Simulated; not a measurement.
MgF2:
```xyz
12
Lattice="4.9354 0.0000 0.0000 0.0000 4.9354 0.0000 0.0000 0.0000 4.9354" Properties=species:S:1:pos:R:3 pbc="T T T"
Mg     0.0000     2.4677     2.4677
Mg     2.4677     2.4677     0.0000
Mg     2.4677     0.0000     2.4677
Mg     0.0000     0.0000     0.0000
F      1.6830     0.7847     4.1507
F      3.2524     4.1507     0.7847
F      0.7847     4.1507     1.6830
F      4.1507     0.7847     3.2524
F      4.1507     1.6830     0.7847
F      0.7847     3.2524     4.1507
F      3.2524     3.2524     3.2524
F      1.6830     1.6830     1.6830
```

Tensor components refer to the Cartesian frame of this cell.

**Question.** Give the high-frequency dielectric tensor and the Born effective charge tensors of the independent atoms from DFPT, DFT-r²SCAN with PAW potentials.

**Answer.** 
ε∞:
```
2.05  0.00  0.00
0.00  2.05  0.00
0.00  0.00  2.05
```
Z* of atom 1 (Mg), rows: field, columns: displacement, in e:
```
 2.07   0.03  -0.02
 0.02   2.07   0.03
-0.03   0.02   2.07
```
Z* of atom 5 (F), rows: field, columns: displacement, in e:
```
-1.03  -0.07   0.08
-0.08  -1.03  -0.07
 0.07  -0.08  -1.03
```

Static charges for comparison (Bader): Mg1 +1.80, F5 -0.90 e. Born charges measure polarisation by displacement and can exceed these by far.

Space group Pa-3. The workflow started from a Materials Project entry (that database holds measured and hypothetical structures alike); the Crystallography Open Database copy checked does not list it. It is not the phase usual at ambient conditions (space group No. 136). The cell was relaxed with r²SCAN under the symmetry of its start; whether a distortion lowers the energy is not shown.

Potentials: the later of the program's two PAW sets.
